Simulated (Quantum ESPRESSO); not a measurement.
LiHO, space group Aem2 (No. 39):

```yaml
crystal:
  lattice:
    - [4.53335, 0.00000, 0.00000]
    - [0.00000, 2.51020, 2.53863]
    - [0.00000, -2.51020, 2.53863]
  atoms:
    - { symbol: Li, position: [0.50000, 0.44600, 0.44600] }
    - { symbol: Li, position: [0.50000, 0.94600, 0.94600] }
    - { symbol: H, position: [0.09948, 0.44680, 0.94680] }
    - { symbol: H, position: [0.90052, 0.94680, 0.44680] }
    - { symbol: O, position: [0.31316, 0.44606, 0.94606] }
    - { symbol: O, position: [0.68684, 0.94606, 0.44606] }
```
The cell was made here from a computed Materials Project entry: strained by +1 % along the third axis of the standard frame and by -0.5 % across it, atoms relaxed (PBE without dispersion, pw.x of a modified build of Quantum ESPRESSO, symmetry kept). The parent is LiHO in Aem2; whether this form has been observed was not checked. Stability against distortions was not tested.

```csv
site,Wyckoff letter,site symmetry
Li,b,2
H,c,m
O,c,m
```

Cores are frozen. Against all-electron runs on small test molecules, this scheme's |Vzz| missed by −3 to +1 % on H, −2 to +6 % on O.

Question: Where does symmetry force the field gradient to vanish or to be axial, and what does the PAW reconstruction of the field gradient on a scalar-relativistic PBE ground state (Quantum ESPRESSO, JTH datasets) give?

Answer: 
```csv
site,by symmetry,Vzz (a.u.),η_Q
Li,η is free,under 0.02,–
H,η is free,0.464,0.00
O,η is free,1.399,0.01
```
